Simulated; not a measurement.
## ThSi₂Pt₂: reading a single point

```xyz
5
Lattice="0.0000 4.2243 0.0000 4.2243 0.0000 0.0000 2.1121 2.1121 -4.8568" Properties=species:S:1:pos:R:3 pbc="T T T"
Si    2.1121    2.1121   -1.2142
Si    4.2243    4.2243   -3.6426
Pt    2.1121    4.2243   -2.4284
Pt    4.2243    2.1121   -2.4284
Th    0.0000    0.0000    0.0000
```

The numbers come from plane-wave PAW DFT: PBEsol, no spin polarisation, 420 eV, 9×9×9 Γ-centred k points, fermi-dirac occupations (width 0.1 eV). Nothing was relaxed.

Problem. Where is the largest force?

Solution. The largest is on Si1 (and as large on other atoms): 0.89 eV/Å, components (0.00, 0.00, 0.89). It makes 0° with the line to a nearest neighbour, Si2 at 2.43 Å, pointing towards it.

Problem. Is the cell too large or too small?

Solution. The pressure is 4.7 GPa (compression positive), so with the atoms held at these fractions the cell would first expand; the forces are large, so a full relaxation may end otherwise.

Problem. Is there a gap?

Solution. It is a metal, with about 2.5 states/eV a cell as the mean within 0.25 eV of the Fermi level, mostly Pt d (31 %), Th d (23 %) and Si p (22 %).

Problem. What is the formation energy?

Solution. -1.06 eV an atom against the elements' usual phases (free molecules for gases, crystals otherwise, with no correction for O₂ or N₂), so it is bound against them; other compounds may still compete. Relaxing would lower it.

Problem. How is the charge shared?

Solution. Bader charges in e: Th +1.79, Si +0.49, Pt -1.38. In the mean Th gives up most and Pt takes most.

Origin: a database entry at a rescaled volume.

Timing: the run behind this (5 atoms in its input) took 67 s of wall time on one thread (processor not recorded). The command was `dft run input.yaml --threads 1 --pin off --max-ram 2560MiB --backend cpu --events-out ev --progress --plain --runs-dir out`. The program was a development build.
